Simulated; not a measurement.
Values for one crystal, relaxed and computed with plane-wave PAW r²SCAN; other levels are named.

- Volume per atom: 15.48 Å³
- Electronic character: metallic (no gap)
- Pressure derivative B′: 4.7
- Density of states at the Fermi level: 1.5 states/eV per atom (mean over ±0.08 eV)
- Gap with spin–orbit coupling: none (metallic)
- Elastic constants (relaxed ions, GPa): C11 = 66.6, C12 = 311, C44 = 95.8
- Bulk modulus (Birch–Murnaghan fit): 229 GPa

Problem. Which compound is it?
A. MoPd, CsCl type
B. La2Ga7Au, P4mm (Pearson symbol tP10)
C. LaInPt4, F-43m (La on 4a, In on 4d, Pt on 16e)
D. ZrGa3, I4/mmm (Zr on 4e, Ga on 4c, Ga on 4d, Ga on 4e)

Solution. A, MoPd, CsCl type

Space group Pm-3m (CsCl type). The start of the workflow was typed in or built on a structure type; neither database checked (COD, Materials Project) lists it. Its standing as an ambient phase is unchecked. The cell was relaxed with r²SCAN under the symmetry of its start. At this level the phase is mechanically unstable. The run is not spin-polarised. Its formation energy is positive at this level, so it is also unstable against separation into the elements. As this level gives no gap, shear constants depend on the k-mesh and smearing (Fermi–Dirac, 0.1 eV here). Scalar-relativistic: spin–orbit coupling is off unless named, which matters more the heavier the elements.

Potentials: the earlier of the program's two PAW sets. The files were generated under PBE; for other functionals the program regenerates the frozen cores, and for LDA and PBEsol the local potential too.
